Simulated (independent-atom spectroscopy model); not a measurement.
Simulated ion backscattering from a thin film (Rutherford cross sections with L'Ecuyer screening, mean atomic weights, no energy loss or resonances); ideal resolution, and atoms about as light as the ion give no peak. Conditions: 3 MeV ⁷Li ions, scattering angle 170°.

Question: Which composition gives this spectrum?

```tsv
energy (keV)	relative intensity
1043	6.2
2009	13.2
2473	100.0
```

In this model the signal per atom, relative to the largest, is 0.0415 for the peak at 1043, 0.265 for the peak at 2009, 1.00 for the peak at 2473.

A. NdAl₂Ga₂
B. Nd₂Al₃Ga
C. Nd₂Al₂Ga
D. NdAlGa

Answer: B. Assignments: 1043 Al, 2009 Ga, 2473 Nd. Intensity over signal per atom gives Al 6.2/0.0415 ≈ 150, Ga 13.2/0.265 ≈ 50, Nd 100.0/1.00 ≈ 100, in the ratio 3 : 1 : 2.
